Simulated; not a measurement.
Input:

Input:
```yaml
crystal:
  lattice:
    - [0.0, 3.1977689309, 3.1977689309]
    - [3.1977689309, 0.0, 3.1977689309]
    - [3.1977689309, 3.1977689309, 0.0]
  atoms:
    - { symbol: K, position: [0.25, 0.25, 0.25] }
    - { symbol: K, position: [0.75, 0.75, 0.75] }
    - { symbol: O, position: [0.0, 0.0, 0.0] }
kpoints:
  mp_grid: { grid: [6, 6, 6] }
hamiltonian:
  xc: hse06
  pseudopotentials: { kind: paw }
scf:
  occupations: { method: fixed }
checkpoint: { read: static.run }
output: { bader: true, populations: true }
```

Output (shortened):

```
WARN checkpoint.read: basis.xc_grid differs: saved 2, current 1 (points along each axis for each point of the dense box …
WARN checkpoint.read: where the exact-exchange loop starts from the saved orbitals it accepts no state on its first cycle, because this run solves another …
Pseudopotential: K, paw, valence charge 9
Pseudopotential: O, paw, valence charge 6
Functional definition: HSE06
davidson cushion auto → on  (no smearing: the cushion is to keep the highest requested band from converging to the state above it …
Crystal: 3 atoms, lattice volume = 65.399 Å³
Basis set: ecut = 420 eV, 1243 PW (Γ)
Bands: 16, of which v1, the nominal top of the filled ones, is band 12 counted from 1 (11 counted from 0)
Symmetry: 48 space group operations
Space group: Fm-3m (ITA 225), of the structure as read, at distance tolerance 4.0e-5 Å
k-points: 16 of 216
Exchange kernel: α = 0.2500, screened, ω = 0.2079 Å⁻¹, Wigner–Seitz truncation, v(0) = 1046.8922 eV·Å³, q-mesh 6×6×6, nearest image of the exchange supercell L …
Frozen-core exchange: fock
iter 1 solved again at ethr=5.67e-10 eV; its pass at ethr=1.00e-1 eV (dr2=1.36e-7 eV) is discarded
SCF iter   1: F=—  HF=-3644.910423 eV  |F-HF|=—  |Δ(HF+E_count)|=         —  Δρ=2.70e-5  dr2=6.41e-7  ethr=5.67e-10  ⟨swp⟩=4.9  Hψ=1279  notcnv=0
preconditioner: auto → none
SCF iter   2: F=—  HF=-3644.910423 eV  |F-HF|=—  |Δ(HF+E_count)|=   3.45e-8  Δρ=2.87e-5  dr2=5.32e-7  ethr=5.67e-10  ⟨swp⟩=4.1  Hψ=786  notcnv=0
iter 3 solved again at ethr=2.45e-11 eV; its pass at ethr=5.67e-10 eV (dr2=5.87e-9 eV) is discarded
SCF iter   3: F=—  HF=-3644.910423 eV  |F-HF|=—  |Δ(HF+E_count)|=   1.11e-7  Δρ=3.02e-6  dr2=4.53e-7  ethr=2.45e-11  ⟨swp⟩=2.9  Hψ=1297  notcnv=0
SCF iter   4: F=—  HF=-3644.910430 eV  |F-HF|=—  |Δ(HF+E_count)|=   7.02e-6  Δρ=1.96e-5  dr2=3.27e-7  ethr=2.43e-11  ⟨swp⟩=5.9  Hψ=1166  notcnv=0  defer=6
SCF iter   5: F=-3644.910430 eV  HF=-3644.910430 eV  |F-HF|=4.91e-10  |Δ(HF+E_count)|=   8.67e-8  Δρ=1.08e-6  dr2=2.59e-9  ethr=2.43e-11  ⟨swp⟩=4.9  Hψ=985  notcnv=0
SCF 1 converged in 5 iterations: F = -3644.910430 eV  dr2 = 2.59e-9
hybrid outer 1: dexx = +2.977e-9 eV, tail = 9.13e-9 eV
Crystal: 3 atoms, lattice volume = 65.399 Å³
Exchange kernel: α = 0.2500, screened, ω = 0.2079 Å⁻¹, Wigner–Seitz truncation, v(0) = 1046.8922 eV·Å³, q-mesh 6×6×6, nearest image of the exchange supercell L …
Frozen-core exchange: fock
SCF iter   1: F=—  HF=-3644.910430 eV  |F-HF|=—  |Δ(HF+E_count)|=         —  Δρ=2.60e-6  dr2=6.85e-9  ethr=4.17e-9  ⟨swp⟩=2.0  Hψ=576  notcnv=0
preconditioner: auto → none
iter 2 solved again at ethr=1.00e-12 eV; its pass at ethr=2.79e-11 eV (dr2=1.69e-10 eV) is discarded
SCF iter   2: F=-3644.910430 eV  HF=-3644.910430 eV  |F-HF|=2.55e-10  |Δ(HF+E_count)|=   1.11e-9  Δρ=7.04e-7  dr2=2.27e-10  ethr=1.00e-12  ⟨swp⟩=3.9  Hψ=1320  notcnv=0
SCF 2 converged in 2 iterations: F = -3644.910430 eV  dr2 = 2.27e-10
hybrid outer 2: dexx = +3.790e-10 eV, tail = 4.80e-10 eV, Δε = 1.27e-4 eV (about 3.46e-5 eV left of the loop's levels)
hybrid SCF converged: 2 outer / 7 inner (+0 warm-up), last move |dexx| = 3.79e-10 eV, tail = 4.80e-10 eV
Stability not checked (fock_operator)
Free energy (F): -3644.910430 eV
Frozen-core exchange: fock
Harris-Foulkes:  -3644.910430 eV  (|F-HF|=2.55e-10)
Internal energy: -3644.910430 eV  (E = F + TS)
E sigma→0 (E₀):  -3644.910430 eV
Fermi energy:    4.125955 eV
--- Per-component energies (eV) ---
  E_band       = -226.241919
  E_kinetic    = 685.583992
  E_local      = -1416.267478  (includes V_loc(G=0)·N_el)
  E_nonlocal   = 72.345126
  E_hartree    = 498.315593
  E_xc         = -276.830606
  E_vxc        = -338.507174  (∫ρ·V_xc dr)
  E_exx        = -67.226079  (= α·E_x^exact, valence–valence)
  E_paw        = -1724.819903  (= ΣΔE_a)
  E_vpaw       = -91.577741  (= ΣTr[D̂ρ^β])
  E_aug_tail   = 0.002338  (compensation charges beyond the density's cutoff)
  E_ewald      = -1415.704497
  E_core_change = -0.308915  (= ΣΔE_core)
  E_smearing   =  0.000000  (= −TS)
  E_closure    =  0.000000  (closes the sum)
  Σ components = -3644.910430   (vs F -3644.910430, Δ=0.00e0)
  [band-id]    e_kinetic+e_local+e_nonlocal+2·e_hartree+e_vxc+2·e_exx+e_vpaw+e_augmentation_tail = -226.241910   (vs E_band -226.241919, Δ=9.10e-6)
--- Band table (eV; the first three rows and the last of 16) ---
  k-point 0: bands = ["-27.6792", "-27.2785", "-11.6700", "-9.9801", "-9.9801", "-9.9801", "-9.2641", "-9.2641", "-9.2641", "3.6346", "3.6346", "3.6346", "7.2203", "11.1987"]
  k-point 1: bands = ["-27.6508", "-27.3038", "-11.7569", "-9.9559", "-9.9419", "-9.9419", "-9.3223", "-9.3223", "-9.2276", "3.5648", "3.7033", "3.7033", "7.8677", "11.3607"]
  k-point 2: bands = ["-27.5743", "-27.3741", "-11.9277", "-9.8439", "-9.8309", "-9.8309", "-9.4733", "-9.4733", "-9.2271", "3.5863", "3.8446", "3.8446", "9.0243", "11.8310"]
  k-point 15: bands = ["-27.5012", "-27.4353", "-12.1855", "-10.2696", "-9.9446", "-9.6278", "-9.4232", "-9.1205", "-9.0721", "3.5864", "3.9601", "4.1189", "8.8433", "11.9534"]
  guard bands above this table: 2 of the run's 16 bands. The solve was not asked for them (output.publish_guard_bands: true or output.eigenvalues …
--- Löwdin populations: 3 sites ---
  site symbol       q [e]
     0      K      8.1879
     1      K      8.1879
     2      O      7.3618
  spilling = 0.010933 (of n_electrons = 24.000000)
--- Bader charges: 3 sites ---
  site symbol  charge [e]  shift [e]
     0      K      0.7752     0.0000
     1      K      0.7752     0.0000
     2      O     -1.5504     0.0000
  shift: an alarm, by how much a part of what the PAW files miss would move the charge. Where it is large, compare
  with a run on PAW files of another source; a small one proves nothing
  estimated error of the sums over rays = 9.2e-5 e
```

Cost: roughly 50 core-seconds on shared cores.

The cell was relaxed with HSE06 under the symmetry of its start.

Potentials: the later of the program's two PAW sets.

The program is a plane-wave DFT code.
